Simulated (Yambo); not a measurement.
```xyz
5
Lattice="-2.0679 2.0679 4.0456 2.0679 -2.0679 4.0456 2.0679 2.0679 -4.0456" Properties=species:S:1:pos:R:3 pbc="T T T"
F      0.0000     0.0000     6.1885
F      0.0000     0.0000     1.9027
F      0.0000     2.0679     0.0000
F      2.0679     0.0000     0.0000
Sn     0.0000     0.0000     0.0000
```

Cell and atoms were relaxed with PBE+D3(BJ) from Materials Project entry mp-2706, within its symmetry.

### Question
Where are the main features of Im ε from RPA with local fields on PBEsol bands (Yambo; 6×6×6 mesh, 116 bands, 3 Ry local-field block, 0.2 eV broadening; field along x)?

### Answer
Peaks at 6.5 eV (1.5), 10.1 eV (2.1), 11.5 eV (2.2), 12.8 eV (1.3), 18.6 eV (1.5), heights in brackets. Structure narrower than a few tenths of an eV can come from the finite k mesh. Convergence of the RPA response with its 6×6×6 mesh was not tested. No excitonic effects at this level. 

Spin-orbit coupling is included.
